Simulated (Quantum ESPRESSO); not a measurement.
```xyz
6
Lattice="2.6359 -2.3874 0.0000 2.6359 2.3874 0.0000 0.0000 0.0000 6.5872" Properties=species:S:1:pos:R:3 pbc="T T T"
C      0.0000     0.0000     0.0000
C      2.6359     0.0000     3.2936
O      2.6359    -1.4635     5.8747
O      2.6359     1.4635     0.7125
O      2.6359    -0.9239     2.5811
O      2.6359     0.9239     4.0061
```
The geometry is a computed Materials Project entry, not a measured one. It is CO2 in Cmce; whether this form has been observed was not checked. Stability against distortions was not tested. Forces on the atoms reach 0.11 eV/Å at this level.

A lattice sum over point charges, one formal value an element (C +4, O -2), with no Sternheimer factor, costs far less than a self-consistent run. Taken along the main axis of each site's self-consistent tensor, it gives:

| site | V along that axis, point charges (a.u.) |
|---|---|
| C (atoms 1, 2) | -0.716 |
| O (atoms 3, 4, 5, 6) | 0.711 |

Question: How do the values of PBE PAW (JTH datasets; density from pw.x of a modified build of Quantum ESPRESSO, gradients reconstructed from it by a script) compare?

Answer: 
```
site  Vzz, PAW (a.u.)  PAW over point charges
----  ---------------  ----------------------
C              -0.516                     0.7
O               0.717                     1.0
```
  Cores are frozen. Against all-electron runs on small test molecules, this scheme's |Vzz| missed by +9 % on C, −2 to +6 % on O.
